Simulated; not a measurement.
## Sb2Pt: field gradients at two levels of theory

Cell: a structure deposited in the COD, ions relaxed with PBE at fixed cell.

```cif
data_Sb2Pt
_symmetry_space_group_name_H-M 'Pa-3'
_symmetry_Int_Tables_number 205
_cell_length_a 6.4410
_cell_length_b 6.4410
_cell_length_c 6.4410
_cell_angle_alpha 90.000
_cell_angle_beta 90.000
_cell_angle_gamma 90.000
loop_
_atom_site_label
_atom_site_type_symbol
_atom_site_symmetry_multiplicity
_atom_site_Wyckoff_symbol
_atom_site_fract_x
_atom_site_fract_y
_atom_site_fract_z
Sb Sb 8 c 0.3744 0.3744 0.3744
Pt Pt 4 a 0.0000 0.0000 0.0000
```

One atom of each set is listed.

First run. Method: Kohn–Sham DFT, PBE, plane waves and PAW, scalar-relativistic, 420 eV cutoff, Γ-centred 5×5×5 k-points, Fermi–Dirac smearing 0.05 eV.

| site | V_zz (10²¹ V/m²) | η |
| --- | --- | --- |
| Sb | 6.59 | 0.00 |
| Pt | -6.98 | 0.00 |

Second run. The same atoms and settings, except that the functional is r2SCAN and the cutoff is 500 eV.

**Question.** Given the first result, estimate the second.

**Answer.** 

| site | V_zz | η | change of V_zz |
| --- | --- | --- | --- |
| Sb | 6.66 | 0.00 | +0.07 |
| Pt | -7.32 | 0.00 | -0.34 |

The largest change of V_zz is on Pt, from -6.98 to -7.32. In per cent, |V_zz| changes by +1 on Sb, +5 on Pt (all sites that start above 2).

The run finds no gap above 0.1 eV (a metal, or nearly one), so the gradients can move by 10 % or more with the k-mesh. Spin–orbit coupling is left out, which by the program's warning shifts gradients at and beside heavy atoms such as Pt by some per cent, and by up to a factor of two.
For the first run: At this cell the PBE pressure is 6 GPa, so with PBE the cell would grow if it were relaxed. With these PAW files V_zz is typically within 2 to 3 % of all-electron values, but misses above 10 % occur on Sb.
For the second run: With these PAW files V_zz is typically within 2 to 3 % of all-electron values, but misses above 10 % occur on Pt, Sb.

Cost: of two timed runs behind this (inputs of 12 atoms), the shorter needed 44 s of wall time and the longer 68 s, on one thread of Intel Xeon Platinum 8259CL (Skylake/Cascade Lake). Launch command: `dft run input.yaml --threads 1 --pin off --max-ram 3072MiB --backend cpu --events-out ev --progress --plain --runs-dir out`. The hosts were shared, so the times are rough. The program was a development build.
